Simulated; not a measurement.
Problem. ZrGe$_{2}$ in space group Cmcm (No. 63; Zr on 4c, Ge on 4c, Ge on 4c) is relaxed with PBE (plane waves, PAW). What lattice parameters of the conventional cell result?

Solution. a = 3.847 Å, b = 15.133 Å, c = 3.810 Å.

Problem. Give the free coordinates with the occupied sites.

Solution. In one choice of origin and axes:

```json
[
 {"atom": "Zr", "site": "4c", "symmetry": "m2m", "x": "0.0000", "y": "0.1047", "z": "0.7500"},
 {"atom": "Ge", "site": "4c", "symmetry": "m2m", "x": "0.0000", "y": "0.5596", "z": "0.2500"},
 {"atom": "Ge", "site": "4c", "symmetry": "m2m", "x": "0.0000", "y": "0.2503", "z": "0.2500"}
]
```

Problem. Is it a metal or does it have a gap at this level?

Solution. No gap at this level.

The first step of the workflow began from a Materials Project structure, measured or hypothetical; the Crystallography Open Database files this formula in space group No. 63, but the cells were not matched. Its standing as an ambient phase is unchecked. The cell was relaxed with PBE under the symmetry of its start; whether a distortion lowers the energy is not shown. No spin polarisation was allowed. Scalar-relativistic: spin–orbit coupling is off unless named, which matters more the heavier the elements.

Potentials: the earlier of the program's two PAW sets.
